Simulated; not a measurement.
A generated cell, in the space group of a known form (sites not compared), of Ta$_{3}$Au: Pm-3n (No. 223), cP8, A15 (Cr3Si type); a = b = c = 5.1778 Å, α = β = γ = 90.00°; Ta 6c (0.000, 0.500, 0.250); Au 2a (0.000, 0.000, 0.000). All values below come from PBEsol (plane waves to 420 eV, PAW, scalar-relativistic). Element references, the lowest calculated here: Au (Fm-3m), Ta (Im-3m).

Total energies (eV/atom, σ → 0; comparable only within this code, potentials and settings):

```csv
phase,E (eV/atom)
Ta3Au (Pm-3n),-10606.728
Au (Fm-3m),-13007.100
Ta (Im-3m),-9806.499
```

**Question.** What is the formation energy of this Pm-3n form of Ta3Au from the elements?

**Answer.** E_f = -10606.728 − [3 × (-9806.499) + 1 × (-13007.100)] / 4 = -0.08 eV/atom (-0.3 eV per formula unit).

A lower structure of this composition may exist.

Static energies, no anion corrections, no zero-point energy. Values are rounded to 0.01 eV/atom. Not shown to be the ambient phase of their composition (a lower form may be missing, and a cell relaxed within its start's symmetry can be a saddle point): Ta3Au (Pm-3n). Spin-orbit coupling is missing from these energies, which matters for elements this heavy. The compounds carry no spin polarisation.
